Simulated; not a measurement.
A starting guess for Bi:

```
CELL_PARAMETERS angstrom
      2.27160     1.31151     3.96008
     -2.27160     1.31151     3.96008
      0.00000    -2.62302     3.96008
ATOMIC_POSITIONS crystal
  Bi 0.23700 0.23700 0.23700
  Bi 0.76300 0.76300 0.76300
```

### Question
What pressure and largest force component does DFT-PBE with PAW potentials find here?

### Answer
1.1 GPa and 0.11 eV/Å.

### Question
Cell and atoms are relaxed under the start's symmetry. What changes?

### Answer
The volume grows by 4.0 % and the energy changes by -6 meV/atom; space group R-3m. Structure at the end of this first relaxation, on a coarse k-mesh:
```
CELL_PARAMETERS angstrom
      2.29343     1.32411     4.03952
     -2.29343     1.32411     4.03952
      0.00000    -2.64823     4.03952
ATOMIC_POSITIONS crystal
  Bi 0.23381 0.23381 0.23381
  Bi 0.76619 0.76619 0.76619
```

The cell was relaxed with PBE under the symmetry of its start. Scalar-relativistic: spin–orbit coupling is off unless named, which matters more the heavier the elements.

Potentials: the earlier of the program's two PAW sets.
